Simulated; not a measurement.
The 4H polytype of diamond, space group P6_3/mmc (No. 194; C on 4e, C on 4f), at seven volumes, plane-wave PAW PBE, shape and atoms relaxed at each. One row is withheld.

```
V (Å³/atom)  P (GPa)  gap on the k-mesh (eV)
-----------  -------  ----------------------
5.187          48.60                    4.78
5.358          30.05                    4.70
5.529              ?                       ?
5.700           0.00                    4.55
5.871         -12.12                    4.48
6.042         -22.63                    4.41
6.213         -31.76                    4.34
```

Fit the shown pressures and predict the withheld one.

P = (3/2)B₀(x^(7/2) − x^(5/2))[1 + (3/4)(B′ − 4)(x − 1)] with x = (V₀/V)^(2/3). Least squares on the six rows gives V₀ = 5.700 Å³/atom, B₀ = 433 GPa, B′ = 3.71. At V = 5.529, x = 1.0205 and P = 13.95 GPa. The run itself gave 13.96 GPa.

Do the same for the gap.

A parabola in y = ln(V/V₀) gives E_g = 4.55 + (-2.4)y + (0)y² eV; at y = -0.0305 that is 4.62 eV. The run gave 4.62 eV.

The first step of the workflow began from a Materials Project structure, measured or hypothetical. Every carbon has four bonds, as in cubic diamond, and only the stacking differs; graphite and lonsdaleite share the space group but are other phases. The PBE relaxation kept the symmetry of its start; whether a distortion lowers the energy is not shown.

Potentials: the earlier of the program's two PAW sets.
